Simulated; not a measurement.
PaPb3 (TiAl3-type structure)

Level of theory: DFT, PBE+U (U_eff = 3 eV on Pa 5f), scalar-relativistic, collinear spin; plane waves to 420 eV with PAW datasets, Γ-centred 6×6×6 mesh, 0.05 eV Gaussian smearing; PAW files: the program's generated set soft_2.

```
Pa Pb
1.0
    -2.36139    2.36139    5.42995
     2.36139   -2.36139    5.42995
     2.36139    2.36139   -5.42995
Pa Pb
1 3
Direct
  0.00000 0.00000 0.00000
  0.50000 0.50000 0.00000
  0.75000 0.25000 0.50000
  0.25000 0.75000 0.50000
```

The cell came from substitution into a structure type; no database entry of this phase was matched, which doesn't show that none exists.

Starting moments: Pa 1.7 μB on each such atom, all parallel.

The open shells were started in several ways at this geometry.

Task: Which starts reach the lowest state found, and how high do the others end?
- carried from the relaxation
- from atoms, symmetry kept, no search for lower states
- typed occupation matrices (real harmonics drawn at random), symmetry off

Result: 
| start | above the lowest (meV/atom) | gap on the mesh (eV) | P (GPa) | largest spin moment (μB) | natural occupations | electrons by representation |
| --- | --- | --- | --- | --- | --- | --- |
| carried from the relaxation | 0.0 | metal | 0.0 | 1.55 | Pa1 up: 0.01 0.01 0.01 0.01 0.02 0.81 0.81; Pa1 down: 0.01 0.01 0.01 0.01 0.02 0.02 0.02 | 1.6 in T2u |
| from atoms, symmetry kept, no search for lower states | 0.0 | metal | 0.0 | 1.55 | Pa1 up: 0.01 0.01 0.01 0.01 0.02 0.81 0.81; Pa1 down: 0.01 0.01 0.01 0.01 0.02 0.02 0.02 | 1.6 in T2u |
| typed occupation matrices (real harmonics drawn at random), symmetry off | 98.3 | metal | 1.1 | 1.67 | Pa1 up: 0.01 0.01 0.02 0.02 0.02 0.84 0.88; Pa1 down: 0.01 0.01 0.01 0.01 0.01 0.02 0.02 | 0.8 in A2u, 0.9 in T1u |

2 of 3 starts end within 2 meV/atom of the lowest state.

Representations are the program's labels for the first open shell's part-filled spin channel, by the site's point group or the nearest higher one; shares under 0.25 are left out.

«typed occupation matrices (real harmonics drawn at random), symmetry off» was flagged as a possible saddle point

Of the lowest state: With a Hubbard U or exact exchange the result depends on the state in which the open shell ends, and a lower one can't be excluded. For elements this heavy, spin–orbit coupling would shift levels and gaps; it isn't included here. Site moments are of spin, integrated over atomic spheres. Outside insulating oxides and halides a U of this size tends to overlocalise the f electrons and swell the cell by several per cent or more; the magnetism that it makes in a metal isn't a prediction either. The k-mesh is coarse, so small energy differences aren't converged.

Timing: 4 of the runs behind this (inputs of 4 atoms) took 8.1 s to 1.7 min of wall time each, on 2 threads (processor not recorded). The program was a development build.
